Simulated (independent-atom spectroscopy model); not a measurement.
**Ion backscattering of Rb₃IO**

Material: Rb₃IO, density 3.733 g/cm³ (from a DFT-relaxed cell). Calculated for a thin film: kinematic factor at the mean atomic weight, Rutherford cross section in the laboratory frame with L'Ecuyer screening, area = atoms × cross section. Energy loss, isotope splitting and nuclear resonances are left out, resolution is ideal, and atoms about as light as the ion give no peak.

Conditions: 2 MeV ⁴He ions, scattering angle 150°.

| energy (keV) | assignment | relative intensity | kinematic factor | cross section (b/sr) |
| --- | --- | --- | --- | --- |
| 770 | O | 1.4 | 0.3848 | 0.0850 |
| 1679 | Rb | 100.0 | 0.8395 | 2.02 |
| 1778 | I | 68.3 | 0.8889 | 4.13 |

**Question.** How do the shares of the listed intensity compare with the atomic fractions?

**Answer.** Rb: 58.9 % of the intensity, 60.0 % of the atoms; I: 40.2 % of the intensity, 20.0 % of the atoms; O: 0.8 % of the intensity, 20.0 % of the atoms. The Rutherford cross section grows roughly as Z².
